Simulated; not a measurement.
Ge (diamond), relaxed and computed with several functionals (plane waves, PAW).

```
functional  a (Å)  gap (eV)
----------  -----  --------
LDA         5.622      none
PBE+D3(BJ)  5.700      none
r²SCAN      5.672      0.37
r²SCAN+D4       ?         ?
PBEsol      5.676      none
PBE         5.762      none
```

Task: Complete the blanks.

Result: 
- r²SCAN+D4, a (Å): 5.654
- r²SCAN+D4, gap (eV): 0.46

All cells were relaxed under the symmetry of their starts (and spin orders); stability against distortions was not tested throughout. Scalar-relativistic: spin–orbit coupling is off unless named, which matters more the heavier the elements.

Potentials: the earlier of the program's two PAW sets. The files were generated under PBE; for other functionals the program regenerates the frozen cores, and for LDA and PBEsol the local potential too.

The program is a plane-wave DFT code.
